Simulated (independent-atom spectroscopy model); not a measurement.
**X-ray reflectivity of Sc / B₄C / Ga₂O₃ / Ta / Si**

Simulated: specular X-ray reflectivity by Parratt recursion with Névot-Croce roughness and Henke factors; no beam divergence or background; θ is the grazing angle of incidence, not 2θ. Photon energy 6930.3 eV; layers from the top.

| layer | density (g/cm³) | thickness (nm) | roughness of its top (nm) |
| --- | --- | --- | --- |
| Sc | 2.7 | 1.71 | 0.56 |
| B₄C | 2.44 | 39.3 | 0.57 |
| Ga₂O₃ | 5.82 | 39.2 | 0.64 |
| Ta | 16.23 | 9.97 | 0.15 |
| Si | 2.33 | substrate | 0.77 |

```csv
θ (°),log₁₀ R
0.06,-0.01
0.07,-0.01
0.08,-0.01
0.09,-0.01
0.1,-0.02
0.11,-0.02
0.12,-0.02
0.13,-0.02
0.14,-0.02
0.15,-0.02
0.16,-0.03
0.17,-0.03
0.18,-0.03
0.19,-0.03
0.2,-0.03
0.21,-0.04
0.22,-0.04
0.23,-0.04
0.24,-0.05
0.25,-0.05
0.26,-0.06
0.27,-0.08
0.28,-0.08
0.29,-0.06
0.3,-0.06
0.31,-0.07
0.32,-0.08
0.33,-0.09
0.34,-0.09
0.35,-0.08
0.36,-0.09
0.37,-0.11
0.38,-0.16
0.39,-0.35
0.4,-1.61
0.41,-0.73
0.42,-0.36
0.43,-0.32
0.44,-0.45
0.45,-0.92
0.46,-0.61
0.47,-0.36
0.48,-0.33
0.49,-0.39
0.5,-0.45
0.51,-0.48
0.52,-0.53
0.53,-0.61
0.54,-0.56
0.55,-0.43
0.56,-0.39
0.57,-0.43
0.58,-0.55
0.59,-0.68
0.6,-0.71
0.61,-0.70
0.62,-0.75
0.63,-0.80
0.64,-0.78
0.65,-0.74
```

The reflectivity stays below one half from 0.39° on. Away from its ends the grid shows 5 minima deeper than 0.02 in log₁₀ R, and log₁₀ R is -0.7 at 0.65°.
